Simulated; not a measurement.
ScTlTe2:
```yaml
crystal:
  lattice:
    - [2.13028, 1.22992, 8.10646]
    - [-2.13028, 1.22992, 8.10646]
    - [0.00000, -2.45984, 8.10646]
  atoms:
    - { symbol: Sc, position: [0.00000, 0.00000, 0.00000] }
    - { symbol: Tl, position: [0.50000, 0.50000, 0.50000] }
    - { symbol: Te, position: [0.73413, 0.73413, 0.73413] }
    - { symbol: Te, position: [0.26587, 0.26587, 0.26587] }
```

Relaxed with r²SCAN. Special points in fractions of this cell's reciprocal vectors: Γ (0.000, 0.000, 0.000); T (0.500, 0.500, 0.500); H2 (0.818, 0.182, 0.500); H0 (0.500, -0.182, 0.182); L (0.500, 0.000, 0.000); S0 (0.341, -0.341, 0.000); S2 (0.659, 0.000, 0.341); F (0.500, 0.000, 0.500).

Task: List the band energies nearest the valence-band maximum at these points for r²SCAN in a plane-wave PAW code.

Result: In eV from the valence-band maximum; about four levels below and three above (degenerate sets whole), none deeper than 8.9 eV; points with the same levels are listed once.

| k | below | above |
|---|---|---|
| Γ | -2.57 -2.57 -2.24 -1.03 -1.03 | 0.72 0.72 1.18 |
| T | -2.61 -2.61 -0.95 -0.95 0.00 | 0.71 0.71 1.04 |
| H2 | -3.64 -3.05 -2.91 -2.47 | 0.77 1.14 1.27 |
| L | -3.59 -2.70 -2.22 -1.64 | 0.30 1.02 1.33 |
| S0 | -3.42 -3.36 -2.74 -2.50 | 0.80 1.14 1.25 |
| F | -3.10 -2.57 -2.51 -2.46 | 0.35 0.84 1.37 |

Space group R-3m. The first step of the workflow began from a Materials Project structure, measured or hypothetical; the Crystallography Open Database copy checked does not list it. Whether it is the stable phase at ambient conditions was not checked. The cell was relaxed with r²SCAN under the symmetry of its start; its stability against distortions is not shown here. No spin polarisation was allowed. Scalar-relativistic: spin–orbit coupling is off unless named, which matters more the heavier the elements.

Potentials: the later of the program's two PAW sets.
